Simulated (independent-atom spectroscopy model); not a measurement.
Simulated: angle-resolved photoelectron peak ratio of a uniform film on a substrate, with effective attenuation lengths from TPP-2M inelastic mean free paths (nominal band gaps) corrected for elastic scattering by the single-scattering albedo, Dirac-Hartree-Slater cross sections, magic-angle geometry in the dipole approximation. Angles are from the surface normal. Film NbN (7.69 g/cm³) on Al₂O₃ (3.95 g/cm³), photon energy 1486.7 eV, peaks Nb 3p3/2 (film) and O 1s (substrate).

Attenuation lengths: 1.52 nm for the film peak in the film, 1.32 nm for the substrate peak in the film and 2.06 nm in the substrate.

Question: The model is R = R∞·[1 − exp(−d/(L_f cos θ))]/exp(−d/(L_s cos θ)), with L_f and L_s the lengths of the film and substrate peaks in the film, and R∞ = 0.8732 the ratio of the two bulk signals. How thick is the film?

| emission angle (°) | film/substrate ratio |
| --- | --- |
| 0 | 0.258 |
| 10 | 0.263 |
| 20 | 0.278 |
| 30 | 0.306 |
| 40 | 0.355 |
| 45 | 0.391 |
| 50 | 0.441 |
| 55 | 0.510 |

Answer: d = 0.38 nm. At normal emission 1 − exp(−d/L_f) = 0.222 and exp(−d/L_s) = 0.750, which gives R ≈ 0.258.
